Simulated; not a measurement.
SnS:
```cif
data_S4Sn4
_chemical_formula_sum 'Sn4 S4'
_space_group_name_H-M_alt 'P 1'
_space_group_IT_number 1
_cell_length_a 8.43506
_cell_length_b 3.90711
_cell_length_c 6.25970
_cell_angle_alpha 90.000
_cell_angle_beta 90.000
_cell_angle_gamma 90.000
loop_
_space_group_symop_operation_xyz
  'x, y, z'
loop_
_atom_site_label
_atom_site_type_symbol
_atom_site_fract_x
_atom_site_fract_y
_atom_site_fract_z
_atom_site_occupancy
Sn1 Sn 0.48590 0.25000 0.73623 1
Sn2 Sn 0.98590 0.25000 0.76377 1
Sn3 Sn 0.51410 0.75000 0.26377 1
Sn4 Sn 0.01410 0.75000 0.23623 1
S1 S 0.67466 0.25000 0.08403 1
S2 S 0.17466 0.25000 0.41597 1
S3 S 0.32534 0.75000 0.91597 1
S4 S 0.82534 0.75000 0.58403 1
```

Relaxed with r²SCAN.

Which orbitals make up the states near the band edges in r²SCAN in a plane-wave PAW code?

Top 1 eV of the valence band: S 3p 52 %, Sn 5s 31 %, Sn 5p 14 %. Bottom 1 eV of the conduction band: Sn 5p 64 %, S 3p 14 %, S 3s 9 %, Sn 5s 7 %, outside the projected shells 5 %. Projections are on Löwdin-orthogonalised atomic valence shells; empty p or d shells of many metals are not among them.

Tabulate the density of states.

States/eV per cell of 8 atoms, in 0.25 eV bins, energy from the valence-band maximum.

```
E (eV)  total  S 3p  Sn 5p  Sn 5s
------  -----  ----  -----  -----
-7.87    4.64  1.31   0.30   2.85
-7.62    5.54  1.74   0.28   3.32
-7.37    5.56  1.79   0.29   3.18
-7.12    3.29  1.09   0.16   1.83
-6.87    2.97  0.95   0.14   1.62
-6.62    2.47  0.80   0.11   1.27
-6.37    2.08  0.69   0.09   0.99
-6.12    2.22  0.75   0.12   0.97
-5.87    1.24  0.39   0.06   0.56
-5.62    0.43  0.13   0.02   0.19
-5.37    0.00  0.00   0.00   0.00
-5.12    0.62  0.36   0.25   0.01
-4.87    4.05  2.43   1.47   0.08
-4.62    6.60  3.99   2.24   0.22
-4.37    4.16  2.50   1.33   0.21
-4.12    5.70  3.64   1.72   0.20
-3.87    4.46  2.95   1.27   0.13
-3.62    3.51  2.46   0.90   0.08
-3.37    5.53  3.91   1.36   0.14
-3.12    7.24  5.34   1.54   0.20
-2.87    7.71  5.99   1.36   0.21
-2.62    7.41  6.00   1.10   0.17
-2.37    7.75  6.09   1.06   0.43
-2.12    4.94  3.30   0.89   0.61
-1.87    5.51  3.32   1.15   0.89
-1.62    4.71  2.74   0.99   0.84
-1.37    5.06  3.01   1.00   0.92
-1.12    2.72  1.42   0.53   0.71
-0.87    3.34  1.72   0.55   1.00
-0.62    2.28  1.18   0.35   0.70
-0.37    2.18  1.18   0.25   0.70
-0.12    0.53  0.27   0.06   0.18
0.13     0.00  0.00   0.00   0.00
0.38     0.00  0.00   0.00   0.00
0.63     0.00  0.00   0.00   0.00
0.88     0.00  0.00   0.00   0.00
1.13     0.22  0.03   0.14   0.02
1.38     2.11  0.28   1.35   0.17
1.63     5.09  0.69   3.28   0.40
1.88     5.73  0.83   3.71   0.39
2.13     3.66  0.66   2.29   0.22
2.38     4.96  0.97   3.07   0.30
2.63     6.19  1.39   3.65   0.40
2.88     4.88  1.06   3.00   0.28
3.13     5.15  0.94   3.43   0.15
3.38     8.18  1.57   5.38   0.17
3.63     6.63  1.36   4.24   0.13
3.88     6.42  1.33   4.10   0.12
4.13     4.00  0.83   2.54   0.06
4.38     2.78  0.54   1.75   0.03
4.63     5.78  1.12   3.56   0.06
4.88     6.64  1.33   4.06   0.06
5.13     5.14  1.02   3.13   0.04
5.38     4.80  1.04   2.85   0.04
5.63     4.28  0.94   2.50   0.03
5.88     2.68  0.62   1.54   0.02
```

Space group Pnma. The cell was relaxed with r²SCAN under the symmetry of its start. The volume moved by 53 % from the start of the relaxation. Spin–orbit coupling is left out wherever it is not named.

Potentials: the later of the program's two PAW sets.
